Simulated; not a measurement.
Co:
```
CELL_PARAMETERS angstrom
      2.49484     0.00000     0.00000
     -1.24742     2.16060     0.00000
      0.00000     0.00000     8.08287
ATOMIC_POSITIONS crystal
  Co 0.00000 0.00000 0.00000
  Co 0.00000 0.00000 0.50000
  Co 0.33333 0.66667 0.25000
  Co 0.66667 0.33333 0.75000
```
The run started spin-polarised and ended ferromagnetic.

Relaxed with plane-wave PAW PBE. Indices refer to the conventional cell of P6_3/mmc, a = 2.495 Å, b = 2.495 Å, c = 8.083 Å, α = 90.00°, β = 90.00°, γ = 120.00°.

**Question.** Simulate the powder diffraction pattern (Cu Kα, λ = 1.54184 Å; lines above 1 %) up to 2θ = 90°.

**Answer.** Simulated powder pattern, Cu Kα, λ = 1.54184 Å (kinematic, ideal powder, no thermal factors, no anomalous dispersion; the 30 strongest lines at most, above 1 %, up to 2θ = 90°):

| 2θ (°) | d (Å) | I/Imax (%) | hkl |
|---|---|---|---|
| 41.81 | 2.161 | 8.3 | (1 0 -1 0) |
| 43.35 | 2.087 | 45 | (1 0 -1 1) |
| 44.85 | 2.021 | 36 | (0004) |
| 47.73 | 1.905 | 100 | (1 0 -1 2) |
| 54.43 | 1.686 | 22 | (1 0 -1 3) |
| 62.98 | 1.476 | 4.5 | (1 0 -1 4) |
| 73.11 | 1.294 | 8.3 | (1 0 -1 5) |
| 76.34 | 1.247 | 19 | (1 1 -2 0) |
| 84.81 | 1.143 | 16 | (1 0 -1 6) |

The workflow started from a Materials Project entry (that database holds measured and hypothetical structures alike). Its sites differ from those of the usual phase in this space group: another stacking or structure type. The cell was relaxed with PBE under the symmetry of its start; its stability against distortions is not shown here. The final state is ferromagnetic, chosen from 5 collinear starts compared on coarse meshes (ties went to the first, and starts can fall back to one state), not a proven ground state. Axis ratios of metals converge slowly with the k-mesh, so a and c are less sure than the volume.

Potentials: the earlier of the program's two PAW sets.
